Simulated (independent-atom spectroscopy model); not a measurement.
Model calculation of the specular X-ray reflectivity by Parratt recursion with Névot-Croce roughness and Henke factors; no beam divergence or background; θ is the grazing angle of incidence, not 2θ. Photon energy 8047.8 eV (λ = 1.5406 Å).

Q: A film of SrTiO₃ lies on MgO (density 3.58 g/cm³, roughness 0.75 nm). What thickness, density and surface roughness give this curve?

```csv
θ (°),log₁₀ R
0.1,-0.01
0.15,-0.02
0.2,-0.04
0.25,-0.06
0.3,-0.30
0.35,-0.74
0.4,-1.38
0.45,-1.97
0.5,-2.04
0.55,-2.09
0.6,-2.30
0.65,-2.67
0.7,-3.10
0.75,-3.26
0.8,-3.20
0.85,-3.24
0.9,-3.43
0.95,-3.78
1,-4.22
1.05,-4.36
1.1,-4.25
1.15,-4.24
1.2,-4.40
1.25,-4.74
1.3,-5.25
1.35,-5.53
1.4,-5.33
1.45,-5.25
1.5,-5.36
1.55,-5.67
1.6,-6.23
1.65,-6.88
1.7,-6.53
1.75,-6.32
1.8,-6.36
1.85,-6.62
1.9,-7.14
1.95,-8.31
2,-7.95
2.05,-7.48
2.1,-7.43
2.15,-7.62
2.2,-8.04
2.25,-8.90
```

A: The curve was made with thickness 13.7 nm, density 4.94 g/cm³ and roughness 0.95 nm. In a fit the fringe spacing fixes the thickness, the fringe contrast, and the critical angle where the film's is the higher one, the density, and the decay at high angle the roughness. Three successive clear minima on this grid, from 1.35° to 1.95°, give λ/(2Δsin θ) ≈ 15 nm without a refraction correction.
